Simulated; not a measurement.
LaHfO and its competing phases

Theory: DFT PBE, scalar-relativistic, plane waves, PAW. All cells share a 420 eV cutoff and Γ-centred k meshes spaced at most about 0.3 Å⁻¹ (about 0.25 or finer for metals, 2π included). No spin polarisation.

Energies over the elements count from the elements' standard structures at the same level (O₂ as a molecule), with no fitted energy shifts.

Temperature and zero-point effects are left out. These runs have no spin–orbit coupling, which can matter for Hf. In LaHfO P4/mmm an odd number of electrons in the primitive cell allows no gap without spin; a larger cell or a magnetic state could open one. A magnetic state wasn't ruled out in cells without spin, among them LaHfO P4/mmm.

The competitors are the elements and 5 reference phases of this chemical system (from databases or known types: HfO2, La2Hf2O7, La2O3, LaO, LaO2), relaxed at the same level; other known phases may be missing.

The candidate was reached from: LuCoC type (P4/mmm).

```
CELL_PARAMETERS angstrom
3.71945 0.00000 0.00000
0.00000 3.71945 0.00000
0.00000 0.00000 4.29875
ATOMIC_POSITIONS crystal
La 0.00000 0.00000 0.00000
Hf 0.50000 0.50000 0.50000
O 0.50000 0.50000 0.00000
```

Task: Is it stable, and against what?

Result: Not stable. Its formation energy is -1.769 eV/atom. The lowest competing mixture at this composition is this:

```tsv
phase	space group	source	share of atoms	ΔE_f (eV/atom)
La	-	element	0.1111	0.000
Hf	-	element	0.3333	-0.0012
La2O3	Ia-3 (No. 206)	COD	0.5556	-3.419
```

The lowest database cell of Hf (-0.0012) lies slightly below the reference, hence the non-zero entry.

The mixture lies at -1.900 eV/atom, and the candidate lies 131 meV/atom above it. The candidate matches no cell in the subsets of the Crystallography Open Database and the Materials Project at hand. It is metastable at best. Whether it is a true minimum wasn't tested by phonons.
